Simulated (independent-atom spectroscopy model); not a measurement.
Model calculation of the specular X-ray reflectivity by Parratt recursion with Névot-Croce roughness and Henke factors; no beam divergence or background; θ is the grazing angle of incidence, not 2θ. Photon energy 17479.3 eV (λ = 0.7093 Å).

Q: A film of CuO lies on InP (density 4.81 g/cm³, roughness 0.71 nm). What thickness, density and surface roughness give this curve?

(θ (°), log₁₀ R): (0.090, -0.02), (0.130, -0.05), (0.170, -0.61), (0.210, -1.65), (0.250, -1.99), (0.290, -2.13), (0.330, -2.65), (0.370, -3.10), (0.410, -3.06), (0.450, -3.26), (0.490, -3.75), (0.530, -4.02), (0.570, -3.97), (0.610, -4.19), (0.650, -4.67), (0.690, -4.88), (0.730, -4.84), (0.770, -5.07), (0.810, -5.56), (0.850, -5.76), (0.890, -5.73), (0.930, -5.97), (0.970, -6.47), (1.010, -6.69), (1.050, -6.68), (1.090, -6.93), (1.130, -7.44), (1.170, -7.69), (1.210, -7.69), (1.250, -7.95), (1.290, -8.47), (1.330, -8.76), (1.370, -8.77)

A: The curve was made with thickness 12.5 nm, density 5.66 g/cm³ and roughness 0.71 nm. In a fit the fringe spacing fixes the thickness, the fringe contrast, and the critical angle where the film's is the higher one, the density, and the decay at high angle the roughness. Three successive clear minima on this grid, from 0.53° to 0.85°, give λ/(2Δsin θ) ≈ 13 nm without a refraction correction.
